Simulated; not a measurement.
CaS:
```cif
data_Ca4S4
_chemical_formula_sum 'Ca4 S4'
_space_group_name_H-M_alt 'Fm-3m'
_space_group_IT_number 225
_space_group_name_Hall '-F 4 2 3'
_cell_length_a 5.56401
_cell_length_b 5.56401
_cell_length_c 5.56401
_cell_angle_alpha 90.000
_cell_angle_beta 90.000
_cell_angle_gamma 90.000
loop_
_atom_site_label
_atom_site_type_symbol
_atom_site_symmetry_multiplicity
_atom_site_Wyckoff_symbol
_atom_site_fract_x
_atom_site_fract_y
_atom_site_fract_z
_atom_site_occupancy
Ca1 Ca 4 a 0.00000 0.00000 0.00000 1
S1 S 4 b 0.50000 0.50000 0.50000 1
```
(The calculation used a cell of 2 atoms; values per cell refer to that cell.)

Relaxed with LDA.

Decompose the optical modes at the zone centre into irreducible representations, and say which are infrared and Raman allowed.

Point group m-3m: Γ_opt = T1u. Infrared: T1u. Raman: none.

Assign frequencies (DFPT, plane-wave PAW LDA; without the LO–TO term).

T1u 243 cm⁻¹.

The cell was relaxed with LDA under the symmetry of its start; phonons on a q-mesh show no instability.

Potentials: the later of the program's two PAW sets.
